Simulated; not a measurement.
InCl:
```yaml
crystal:
  lattice:
    - [2.12034, -6.27155, 0.00000]
    - [2.12034, 6.27155, 0.00000]
    - [0.00000, 0.00000, 4.54816]
  atoms:
    - { symbol: In, position: [0.38566, 0.61434, 0.75000] }
    - { symbol: In, position: [0.61434, 0.38566, 0.25000] }
    - { symbol: Cl, position: [0.83772, 0.16228, 0.25000] }
    - { symbol: Cl, position: [0.16228, 0.83772, 0.75000] }
```

Relaxed with r²SCAN+D4. Special points in fractions of this cell's reciprocal vectors: Γ (0.000, 0.000, 0.000); Y (-0.500, 0.500, 0.000); C0 (-0.279, 0.721, 0.000); Σ0 (0.279, 0.279, 0.000); Z (0.000, 0.000, 0.500); A0 (0.279, 0.279, 0.500); E0 (-0.279, 0.721, 0.500); T (-0.500, 0.500, 0.500); S (0.000, 0.500, 0.000); R (0.000, 0.500, 0.500).

Question: List the band energies nearest the valence-band maximum at these points for plane-wave PAW r²SCAN+D4 with spin–orbit coupling.

Answer: In eV from the valence-band maximum; about four levels below and three above (degenerate sets whole), none deeper than 8.9 eV; points with the same levels are listed once.

| k | below | above |
|---|---|---|
| Γ | -2.97 -2.97 -0.99 -0.99 | 3.79 3.79 4.70 4.70 |
| Y | -1.85 -1.85 -1.55 -1.55 | 2.38 2.38 4.09 4.09 |
| C0 | -1.65 -1.65 -0.04 -0.04 | 1.89 1.89 2.51 2.51 |
| Z | -1.10 -1.10 -1.10 -1.10 | 2.77 2.77 2.77 2.77 |
| A0 | -1.81 -1.81 -1.79 -1.79 | 2.80 2.80 2.96 2.96 |
| T | -0.96 -0.96 -0.96 -0.96 | 2.21 2.21 2.21 2.21 |
| S | -1.61 -1.61 -0.05 -0.05 | 1.77 1.77 2.51 2.51 |
| R | -1.91 -1.91 -1.91 -1.91 | 3.28 3.28 3.28 3.28 |

Space group Cmcm. The workflow started from a Materials Project entry (that database holds measured and hypothetical structures alike); the Crystallography Open Database copy checked does not list it. COD files the formula under space group No. 198, so this cell is another polymorph or a model. Its standing as an ambient phase is unchecked. The cell was relaxed with r²SCAN+D4 under the symmetry of its start; whether a distortion lowers the energy is not shown.

Potentials: the later of the program's two PAW sets.
